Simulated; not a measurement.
FeCo, first-principles data

FeCo:
```cif
data_CoFe
_chemical_formula_sum 'Fe1 Co1'
_space_group_name_H-M_alt 'P 1'
_space_group_IT_number 1
_cell_length_a 2.80027
_cell_length_b 2.80027
_cell_length_c 2.80027
_cell_angle_alpha 90.000
_cell_angle_beta 90.000
_cell_angle_gamma 90.000
loop_
_space_group_symop_operation_xyz
  'x, y, z'
loop_
_atom_site_label
_atom_site_type_symbol
_atom_site_fract_x
_atom_site_fract_y
_atom_site_fract_z
_atom_site_occupancy
Fe1 Fe 0.00000 0.00000 0.00000 1
Co1 Co 0.50000 0.50000 0.50000 1
```
The run is spin-polarised; directions of the spins, atom by atom: ↑ ↑.

Space group Pm-3m (No. 221), CsCl type; conventional cell a = b = c = 2.800 Å, α = β = γ = 90.00°.

Method: DFT-PBEsol with PAW potentials. The cell and atoms are relaxed at this level. Other levels are named where they apply.

### Cell and energy

| Item | Result |
|---|---|
| Volume per atom | 10.98 Å³ |
| Density | 8.68 g/cm³ |
| Formation energy from the elements (no fitted shifts) | -0.028 eV/atom |

### Electronic structure

| Item | Result |
|---|---|
| Electronic character | metallic (no gap) |
| Density of states at the Fermi level | 0.75 states/eV per atom (mean over ±0.08 eV) |

### Magnetism

| Quantity | Value |
|---|---|
| Magnetic order | ferromagnetic |
| Net moment | 2.22 μB per atom |

### Mechanics

| Property | Result |
|---|---|
| Bulk modulus (Birch–Murnaghan fit) | 216 GPa |
| Pressure derivative B′ | 4.8 |

Symmetry was held in the PBEsol relaxation. The final state is ferromagnetic, chosen from 4 collinear starts compared on coarse meshes (ties went to the first, and starts can fall back to one state), not a proven ground state. Textbook magnetic order: ferromagnetic. The references are the lowest solids computed at this level, not always the standard phases.

Potentials: the earlier of the program's two PAW sets. The files were generated under PBE; for other functionals the program regenerates the frozen cores, and for LDA and PBEsol the local potential too.
